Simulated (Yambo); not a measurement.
Yambo run on BN (space group P-6m2, No. 187). The wavefunctions are PBEsol (pw.x of Quantum ESPRESSO, ONCV potentials, without SOC) ones on a 6×6×2 mesh (8 occupied bands); a = b = 2.505 Å, c = 6.589 Å, α = β = 90.00°, γ = 120.00°.

Yambo input:

```
rim_cut
HF_and_locXC
RandQpts= 1000000
RandGvec= 1 Ry
EXXRLvcs= 84 Ry
VXCRLvcs= 336 Ry
% QPkrange
 1 | 1 | 8 | 9 |
 2 | 2 | 8 | 9 |
 7 | 7 | 8 | 9 |
 13 | 13 | 8 | 9 |
 14 | 14 | 8 | 9 |
%
```

k points by index: 1 = Γ, 2 = A, 7 = M, 13 = K, 14 = H.

Resulting energies as the program prints them:

```
#    K-point    Band    Eo [eV]    Ehf [eV]    Vxc [eV]    Vnlxc [eV]
#
    1    8    -1.292806    -5.810346    -18.20947    -22.72701
    1    9    5.056412    9.475826    -9.022060    -4.602646
    2    8    -1.293867    -5.812854    -18.20723    -22.72622
    2    9    7.459889    12.65259    -11.08244    -5.889741
    7    8    -0.712256    -4.260194    -15.69566    -19.24360
    7    9    4.282473    9.187877    -11.31928    -6.413878
    13    8    -0.026969    -3.424771    -16.38968    -19.78748
    13    9    4.388194    9.643308    -10.85188    -5.596766
    14    8    0.000000    -3.386142    -16.46454    -19.85068
    14    9    4.496980    9.831134    -11.02074    -5.686586
```
Exchange alone, without screening.

Geometry relaxed with PBE+D3(BJ).

This is not the ordinary phase of the substance; no match was found in the copy of COD used, and its stability was not checked.
